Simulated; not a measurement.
Start of a relaxation of Ta3AsAu2O13:

```
Ta As Au O
1.0
     6.16122    0.00000    0.00000
    -3.08061    5.33577    0.00000
     0.00000    0.00000    7.53532
Ta As Au O
3 1 2 13
Direct
  0.00000 0.00000 0.50000
  0.66667 0.33333 0.83539
  0.33333 0.66667 0.16461
  0.00000 0.00000 0.00000
  0.66667 0.33333 0.33081
  0.33333 0.66667 0.66919
  0.79383 0.75911 0.12764
  0.25854 0.18792 0.12036
  0.08115 0.88682 0.82338
  0.86648 0.16615 0.92862
  0.66384 0.83192 0.33628
  0.33616 0.16808 0.66372
  0.00000 0.50000 0.00000
  0.83192 0.66384 0.66372
  0.50000 0.00000 0.00000
  0.16808 0.33616 0.33628
  0.83192 0.16808 0.66372
  0.50000 0.50000 0.00000
  0.16808 0.83192 0.33628
```

These are results of DFT PBE, scalar-relativistic, plane waves, PAW, not measurements. Cutoff 420 eV, Gaussian smearing, Γ-centred meshes. Cell and atoms relax first on a coarse mesh, the cell is then made exact in the group found at 0.06 to 0.08 Å, and last on a converged mesh; the steps can't lower the symmetry of their start. No spin polarisation.

A guess keeps its type if space group and coordination stay and the shape of the cell changes little (axis ratios within about 15 %, angles within 6°); the volume may change.

Problem. Does it keep its structure type, or change into something else?

Solution. It doesn't keep its type. The symmetry stays P1 (No. 1). The volume per atom grows by 6.3 %, from 13.0 to 13.9 Å³. The shortest distance goes from 1.69 Å (As–O) to 1.73 Å (As–O). Counting neighbours within 15 % of an atom's shortest distance, the start has As 4, Au 13/14, O 1/2/3/4, Ta 6/7 and the end As 5, Au 4, O 1/2/3, Ta 4/5. In detail, at the end around Ta on its first site lie 4 O at 1.87–2.03 Å and 2 O at 2.19–2.26 Å; around As lie 4 O at 1.73–1.83 Å, 1 O at 1.97 Å, 1 Au at 2.95 Å and 1 Ta at 3.05 Å; around Au on its first site lie 4 O at 2.00–2.06 Å, 1 O at 2.94 Å, 1 As at 2.95 Å, 1 Ta at 3.06 Å and 2 O at 3.10–3.11 Å; O on its first site has 1 As at 1.83 Å, 1 Au at 2.04 Å and 1 Ta at 2.24 Å; 15 more sites not described.

```cif
data_structure
_symmetry_space_group_name_H-M 'P1'
_symmetry_Int_Tables_number 1
_cell_length_a 5.8867
_cell_length_b 6.3100
_cell_length_c 7.9763
_cell_angle_alpha 73.429
_cell_angle_beta 76.581
_cell_angle_gamma 69.596
_cell_volume 263.24
loop_
_atom_site_label
_atom_site_type_symbol
_atom_site_symmetry_multiplicity
_atom_site_Wyckoff_symbol
_atom_site_fract_x
_atom_site_fract_y
_atom_site_fract_z
_atom_site_occupancy
Ta1 Ta 1 a 0.39605 0.05000 0.58683 1
Ta2 Ta 1 a 0.95891 0.61806 0.76348 1
Ta3 Ta 1 a 0.06984 0.27356 0.18903 1
As1 As 1 a 0.07072 0.88917 0.02743 1
Au1 Au 1 a 0.21939 0.67567 0.38144 1
Au2 Au 1 a 0.68925 0.45927 0.56874 1
O1 O 1 a 0.16689 0.59518 0.16534 1
O2 O 1 a 0.86104 0.11514 0.11677 1
O3 O 1 a 0.26950 0.96377 0.83676 1
O4 O 1 a 0.87527 0.82792 0.92000 1
O5 O 1 a 0.70329 0.78261 0.54686 1
O6 O 1 a 0.17528 0.40817 0.59350 1
O7 O 1 a 0.27798 0.92640 0.17203 1
O8 O 1 a 0.64612 0.14878 0.61595 1
O9 O 1 a 0.14281 0.39537 0.93941 1
O10 O 1 a 0.30048 0.17203 0.35732 1
O11 O 1 a 0.19051 0.80386 0.59347 1
O12 O 1 a 0.70787 0.47140 0.81379 1
O13 O 1 a 0.77878 0.42364 0.31185 1
```

The zero of energy is the elements' standard structures at the same level (O₂ as a molecule); no fitted shifts are applied.

Problem. At what energy does it end?

Solution. −1.626 eV/atom.

The last run used a 6×6×4 mesh (in the run's order of axes) for its 19-atom cell and Gaussian smearing of 0.02 eV. These runs have no spin–orbit coupling, which can matter for Au and Ta. The reference form of As is held partly by dispersion forces, which this level lacks. A later test with randomly moved atoms came back to the same energy, though modes that don't fit the test's cell weren't probed. Another cell of the same search, in P1, lies 37 meV/atom lower, so this cell isn't the stable form at this level.

In counts of neighbours, a slash parts the counts of unlike sites.

Time and hardware: 4 of the runs behind this (inputs of 19 atoms; 1 unconverged or failed) lasted 31 s to 23 min of wall time each, on 1 to 16 threads of Arm Neoverse V2. Launch command of the longest: `dft run input.yaml --threads 1 --pin off --max-ram 2816MiB --backend cpu --events-out ev --progress --plain --runs-dir out`. The hosts were shared, so the times are rough. The program was a development build.
